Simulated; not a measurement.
MgGa₂O₄:
```cif
data_Ga4Mg2O8
_chemical_formula_sum 'Ga4 Mg2 O8'
_space_group_name_H-M_alt 'P 1'
_space_group_IT_number 1
_cell_length_a 5.97468
_cell_length_b 5.97468
_cell_length_c 5.97468
_cell_angle_alpha 60.000
_cell_angle_beta 60.000
_cell_angle_gamma 60.000
loop_
_space_group_symop_operation_xyz
  'x, y, z'
loop_
_atom_site_label
_atom_site_type_symbol
_atom_site_fract_x
_atom_site_fract_y
_atom_site_fract_z
_atom_site_occupancy
Ga1 Ga 0.62500 0.62500 0.62500 1
Ga2 Ga 0.12500 0.62500 0.62500 1
Ga3 Ga 0.62500 0.12500 0.62500 1
Ga4 Ga 0.62500 0.62500 0.12500 1
Mg1 Mg 0.25000 0.25000 0.25000 1
Mg2 Mg 0.00000 0.00000 0.00000 1
O1 O 0.86393 0.86393 0.86393 1
O2 O 0.40820 0.86393 0.86393 1
O3 O 0.86393 0.40820 0.86393 1
O4 O 0.86393 0.86393 0.40820 1
O5 O 0.38607 0.38607 0.38607 1
O6 O 0.84180 0.38607 0.38607 1
O7 O 0.38607 0.84180 0.38607 1
O8 O 0.38607 0.38607 0.84180 1
```

Relaxed with PBE.

Q: Tabulate the valence density and the electron localisation function along the shortest Ga–O contact (2.02 Å), plane-wave PAW PBE.

A: 

```
distance from Ga (Å)  density (e/Å³)   ELF
--------------------  --------------  ----
0.20                           33.59  0.02
0.30                           19.42  0.01
0.40                            9.34  0.03
0.51                            4.11  0.06
0.61                            1.86  0.12
0.71                            1.00  0.16
0.81                            0.68  0.19
0.91                            0.57  0.21
1.01                            0.57  0.31
1.11                            0.68  0.51
1.21                            0.90  0.71
1.32                            1.30  0.81
1.42                            1.99  0.83
1.52                            3.05  0.81
1.62                            4.42  0.74
1.72                            5.76  0.60
1.82                            6.80  0.42
```

The density is the valence pseudo-density with augmentation charge, so density and ELF within about 1 Å of a nucleus are not all-electron values.

Space group Fd-3m (spinel). The PBE relaxation kept the symmetry of its start.

Potentials: the later of the program's two PAW sets.
